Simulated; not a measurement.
HfO₂:
Space group P4₂/mnm (No. 136); a = b = 4.8389 Å, c = 3.2240 Å, α = β = γ = 90.00°

| atom | site | symmetry | x | y | z |
|---|---|---|---|---|---|
| Hf | 2a | m.mm | 0.0000 | 0.0000 | 0.0000 |
| O | 4f | m.2m | 0.3055 | 0.3055 | 0.0000 |

Relaxed at zero pressure with DFT-HSE06 with PAW potentials.

### Question
The volume is lowered by 6 % and shape and atoms relax at that volume. What pressure results, and how do the axes share the change?

### Answer
15.8 GPa; a -2.4 %, b -2.4 %, c -1.3 %; the energy rises by 35 meV/atom.

### Question
The gap sampled on the k-mesh is 5.65 eV before. And after?

### Answer
5.89 eV.

### Question
Give the new structure.

### Answer

Space group P4₂/mnm (No. 136); a = b = 4.722 Å, c = 3.183 Å, α = β = γ = 90.00°

| atom | site | symmetry | x | y | z |
|---|---|---|---|---|---|
| Hf | 2a | m.mm | 0.0000 | 0.0000 | 0.0000 |
| O | 4f | m.2m | 0.3050 | 0.3050 | 0.0000 |

The phase is kept; no other phase was compared at this pressure.

Space group P4_2/mnm (rutile). The cell is a constructed one: a structure type filled with these elements; the Crystallography Open Database copy checked does not list it. It is not the phase usual at ambient conditions (monoclinic, space group No. 14). The HSE06 relaxation kept the symmetry of its start; its stability against distortions is not shown here. The run is not spin-polarised. Scalar-relativistic: spin–orbit coupling is off unless named, which matters more the heavier the elements.

Potentials: the later of the program's two PAW sets.
